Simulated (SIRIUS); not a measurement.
A self-consistent single point of TiSi2 (P-1, 6 atoms in the cell; from Materials Project mp-2582, changed as shown).

```
TiSi2
1.0
    0.00000     4.11752     4.26290
    2.38951     0.00000     4.26290
    2.41341     4.15869     0.00000
Ti Si
2 4
Direct
  0.50000   0.50000   0.50000
  0.75000   0.75000   0.75000
  0.83743   0.16257   0.83743
  0.16257   0.83743   0.16257
  0.41257   0.08743   0.41257
  0.08743   0.41257   0.08743
```

All values come from this method and carry its errors: PBEsol, GBRV PBEsol ultrasoft pseudopotentials (plane waves; SIRIUS 7.12.0).

SIRIUS settings:

- parameters.ngridk = 6 6 6
- parameters.xc_functionals = [XC_GGA_X_PBE_SOL, XC_GGA_C_PBE_SOL]
- parameters.gk_cutoff = 6.325 1/bohr
- parameters.pw_cutoff = 14.143 1/bohr
- parameters.smearing = cold
- parameters.smearing_width = 0.00367493 Ha
- potentials = GBRV PBEsol ultrasoft pseudopotentials
- parameters.electronic_structure_method = pseudopotential
- parameters.num_bands = 24
- parameters.num_mag_dims = 0
- parameters.num_dft_iter = 100
- parameters.energy_tol = 1e-07 Ha
- parameters.density_tol = 1e-06
- mixer.type = anderson
- mixer.beta = 0.3
- mixer.use_hartree = true

Results:

| Property | Result |
|---|---|
| Number of valence electrons | 40 |
| Number of bands | 24 |
| Number of k-points after the program's reduction | 112 |
| Number of plane waves (most at a k-point) | 2466 |
| Number of SCF iterations | 16 |
| FFT grid | 54 × 45 × 45 |
| Free energy E − TS | -3766.4159 eV |
| Fermi level (on the code's own zero) | 12.45 eV |
| Pressure | -3.30 GPa |
| Largest force (vector length) | 0.112 eV/Å |

Forces (eV/Å):
```tsv
atom	Fx	Fy	Fz
Ti1	0.028	0.018	-0.060
Ti2	-0.028	-0.018	0.060
Si3	0.014	-0.091	-0.010
Si4	0.013	0.107	-0.030
Si5	-0.014	0.091	0.010
Si6	-0.013	-0.107	0.030
```

Stress (GPa, positive for compression):
```
-3.30  -1.47   0.42
-1.47  -3.58   0.50
 0.42   0.50  -3.03
```

For comparison: a first run was changed to give this one (lattice vector c scaled by 1.01), and from it to this one the free energy rises by 3.2 meV/atom, the pressure goes from -2.03 to -3.30 GPa and the largest force goes from 0.099 to 0.112 eV/Å.

The structure comes from a collection of computed structures, made at another level of theory; the collection holds predicted forms beside known ones. No clean gap shows at this smearing width and mesh (spacing up to 0.28 Å⁻¹); the mesh is coarse for partly filled bands, so the values carry mesh errors.

Cost on one core: around 5 core-minutes (rough).
